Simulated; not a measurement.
Sb$_{2}$Pd in space group Pa-3 (No. 205; Sb on 8c, Pd on 4a) at seven volumes, PBEsol (plane waves, PAW), atoms relaxed at each in a fixed cubic cell. One row is withheld.

```
V (Å³/atom)  P (GPa)
-----------  -------
20.488             ?
21.164          7.35
21.839          3.36
22.515          0.00
23.190         -2.81
23.865         -5.15
24.541         -7.08
```

### Question
Fit the shown pressures and predict the withheld one.

### Answer
Third-order Birch–Murnaghan: P = (3/2)B₀(x^(7/2) − x^(5/2))[1 + (3/4)(B′ − 4)(x − 1)] with x = (V₀/V)^(2/3). Least squares on the six rows gives V₀ = 22.514 Å³/atom, B₀ = 101.9 GPa, B′ = 4.99. At V = 20.488, x = 1.0649 and P = 12.16 GPa. The run itself gave 12.18 GPa.

The workflow started from a Materials Project entry (that database holds measured and hypothetical structures alike); the Crystallography Open Database files this formula in space group No. 205, but the cells were not matched. Whether it is the stable phase at ambient conditions was not checked. Symmetry was held in the PBEsol relaxation; whether a distortion lowers the energy is not shown. No spin polarisation was allowed. Spin–orbit coupling is left out wherever it is not named.

Potentials: the later of the program's two PAW sets.
